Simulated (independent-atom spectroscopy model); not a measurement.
Calculated thin-foil intensities (RBEB ionisation, xraylib yields and rates) for an ideal detector. Only a fixed set of main lines is modelled (Kα, Kβ; from Sc Lℓ, Lη, Lα, Lβ1-4,6,15, Lγ1-3; from Gd Mα and Mβ, which are rough), and Siegbahn partners within 80 eV are merged at their weighted mean. Lines under 0.5 % are left out. Conditions: 60 keV beam, spectrum up to 20 keV.

Question: Which composition gives this spectrum?

```
energy (keV)  relative intensity
       0.615                0.61
       0.705                 5.7
       0.718                 1.6
       1.645               100.0
       1.699                29.5
       3.335                 1.3
       3.768                35.7
       4.029                15.9
       4.101                 6.5
       4.302                 4.8
       4.572                 2.2
       4.829                 1.4
       6.400                 6.0
       6.960                 1.9
       7.058                0.81
       7.893                41.5
       8.905                 3.2
       9.023                17.1
       9.163                 4.1
       9.346                 7.2
      10.516                 3.1
      10.866                 1.8
```

In this model the signal per atom, relative to the largest, is 0.482 for the peak at 6.400, 1.00 for the peak at 1.645, 0.476 for the peak at 3.768.

A. Hf₈FeTe₆
B. Hf₁₀FeTe₁₂
C. Hf₁₀FeTe₄
D. Hf₁₀Fe₃Te₅

Answer: A. Assignments: 0.615 Fe Lℓ, 0.705 Fe Lα1,2, 0.718 Fe Lβ1, 1.645 Hf Mα1,2, 1.699 Hf Mβ, 3.335 Te Lℓ, 3.768 Te Lα1,2, 4.029 Te Lβ1, 4.101 Te Lβ3,4, 4.302 Te Lβ2,15, 4.572 Te Lγ1, 4.829 Te Lγ2,3, 6.400 Fe Kα1,2, 6.960 Hf Lℓ, 7.058 Fe Kβ1,3, 7.893 Hf Lα1,2, 8.905 Hf Lβ4, 9.023 Hf Lβ1, 9.163 Hf Lβ3, 9.346 Hf Lβ2,15, 10.516 Hf Lγ1, 10.866 Hf Lγ2,3. Intensity over signal per atom gives Fe 6.0/0.482 ≈ 12, Hf 100.0/1.00 ≈ 100, Te 35.7/0.476 ≈ 75, in the ratio 1 : 8 : 6.
